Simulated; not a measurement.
Consider the following.

Si2BN:
```xyz
4
Lattice="1.5456 0.8924 5.4328 -1.5456 0.8924 5.4328 0.0000 -1.7847 5.4328" Properties=species:S:1:pos:R:3 pbc="T T T"
B      0.0000     0.0000     0.2489
N      0.0000     0.0000     1.8455
Si     0.0000     0.0000     7.9868
Si     0.0000     0.0000    10.2924
```

This is the PBEsol-relaxed structure.

**Question.** All from DFT-PBEsol with PAW potentials, unless another level is named. Give the electronic character.

**Answer.** metallic (no gap).

**Question.** And the density of states at the Fermi level?

**Answer.** 0.28 states/eV per atom (mean over ±0.08 eV).

**Question.** Give the formation energy from the elements (no fitted shifts).

**Answer.** -0.027 eV/atom.

Space group R3m. The start of the workflow was typed in or built on a structure type; neither database checked (COD, Materials Project) lists it. Its standing as an ambient phase is unchecked. The cell was relaxed with PBEsol under the symmetry of its start; its stability against distortions is not shown here. The references are the lowest solids computed at this level, not always the standard phases (solids in place of the gases).

Potentials: the earlier of the program's two PAW sets. The files were generated under PBE; for other functionals the program regenerates the frozen cores, and for LDA and PBEsol the local potential too.
